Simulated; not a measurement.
CuCl (zinc blende, F-43m) at seven volumes, PBE in a plane-wave PAW code, scaled uniformly. One row is withheld.

```json
[
 {"V (Å³/atom)": "18.152", "P (GPa)": "5.85", "gap on the k-mesh (eV)": "0.72"},
 {"V (Å³/atom)": "18.750", "P (GPa)": "3.53", "gap on the k-mesh (eV)": "0.65"},
 {"V (Å³/atom)": "19.349", "P (GPa)": "1.60", "gap on the k-mesh (eV)": "0.58"},
 {"V (Å³/atom)": "19.947", "P (GPa)": "0.00", "gap on the k-mesh (eV)": "0.53"},
 {"V (Å³/atom)": "20.546", "P (GPa)": "-1.33", "gap on the k-mesh (eV)": "0.48"},
 {"V (Å³/atom)": "21.144", "P (GPa)": "-2.44", "gap on the k-mesh (eV)": "0.43"},
 {"V (Å³/atom)": "21.743", "P (GPa)": "?", "gap on the k-mesh (eV)": "?"}
]
```

Q: Fit the shown pressures and predict the withheld one.

A: P = (3/2)B₀(x^(7/2) − x^(5/2))[1 + (3/4)(B′ − 4)(x − 1)] with x = (V₀/V)^(2/3). Least squares on the six rows gives V₀ = 19.947 Å³/atom, B₀ = 48.6 GPa, B′ = 5.16. At V = 21.743, x = 0.9441 and P = -3.36 GPa. The run itself gave -3.36 GPa.

Q: Do the same for the gap.

A: A parabola in y = ln(V/V₀) gives E_g = 0.53 + (-1.8)y + (3)y² eV, with the coefficients rounded here (the curvature to one digit); the unrounded fit gives 0.39 eV at y = 0.0862. The run gave 0.39 eV.

The PBE relaxation kept the symmetry of its start. The run is not spin-polarised.

Potentials: the later of the program's two PAW sets.
